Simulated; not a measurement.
KCr$_{3}$O$_{8}$:
```xyz
12
Lattice="4.2767 2.7196 0.0000 -4.2767 2.7196 0.0000 -0.6793 0.0000 7.6212" Properties=species:S:1:pos:R:3 pbc="T T T"
K      0.0000     0.0000     0.0000
Cr    -0.3396     0.0000     3.8106
Cr    -1.5607     2.7196     5.3665
Cr     0.8814     2.7196     2.2546
O     -2.7354     2.7196     4.2255
O      2.0562     2.7196     3.3957
O      1.4934     2.7196     0.7810
O     -2.1726     2.7196     6.8401
O     -0.0590     4.0890     2.4340
O     -0.6203     1.3502     5.1871
O     -0.6203     4.0890     5.1871
O     -0.0590     1.3502     2.4340
```
The run is spin-polarised; directions of the spins, atom by atom: 0 ↓ 0 0 0 0 0 0 0 0 0 0.

Relaxed with r²SCAN. Special points in fractions of this cell's reciprocal vectors: Γ (0.000, 0.000, 0.000); C (0.352, 0.352, 0.000); C2 (-0.352, 0.648, 0.000); Y2 (-0.500, 0.500, 0.000); M2 (-0.500, 0.500, 0.500); D (-0.342, 0.658, 0.500); D2 (0.342, 0.342, 0.500); A (0.000, 0.000, 0.500); L2 (0.000, 0.500, 0.500); V2 (0.000, 0.500, 0.000).

Task: List the band energies nearest the valence-band maximum at these points for r²SCAN in a plane-wave PAW code.

Result: In eV from the valence-band maximum; about four levels below and three above (degenerate sets whole), none deeper than 8.9 eV; points with the same levels are listed once.

```csv
k,below,above
Γ ↑,-2.06 -1.91 -1.52 -1.34,1.20 1.42 1.89
C ↑,-2.18 -1.82 -1.76 -1.51,1.63 1.67 2.02
Y2 ↑,-1.95 -1.78 -1.75 -1.40,1.62 1.76 1.85
M2 ↑,-1.88 -1.83 -1.73 -1.50,1.57 1.87 1.87
D ↑,-2.09 -1.84 -1.82 -1.62,1.63 1.73 1.99
A ↑,-2.04 -1.86 -1.55 -1.27,1.27 1.49 1.84
L2 ↑,-2.02 -2.02 -1.95 -1.77 -1.73,1.42 1.99 2.07
V2 ↑,-1.98 -1.97 -1.78 -1.67,1.39 2.08 2.11
Γ ↓,-1.49 -1.00 -0.45 -0.41,1.38 1.67 1.72
C ↓,-1.55 -0.39 -0.37 -0.18,1.43 1.87 1.90
Y2 ↓,-1.51 -0.54 -0.24 -0.16,1.52 1.65 1.76
M2 ↓,-1.61 -0.51 -0.22 -0.17,1.61 1.63 1.66
D ↓,-1.66 -0.42 -0.32 -0.13,1.50 1.75 1.90
A ↓,-1.38 -0.96 -0.44 -0.39,1.42 1.62 1.81
L2 ↓,-1.74 -0.79 -0.37 0.00,1.61 1.78 1.93 1.93
V2 ↓,-1.68 -0.80 -0.39 -0.01,1.57 1.87 1.93
```

Space group C2/m. The workflow started from a Materials Project entry (that database holds measured and hypothetical structures alike); the Crystallography Open Database files this formula in space group No. 12, but the cells were not matched. Whether it is the stable phase at ambient conditions was not checked. Symmetry was held in the r²SCAN relaxation; whether a distortion lowers the energy is not shown. Magnetic state: ferromagnetic, the only order tried; this cell holds one magnetic Cr, so antiferromagnetic orders, which need a larger cell, were not compared, and it is not a proven ground state. Other orbital occupations within this spin state were not tried. No Hubbard U is applied.

Potentials: the later of the program's two PAW sets.
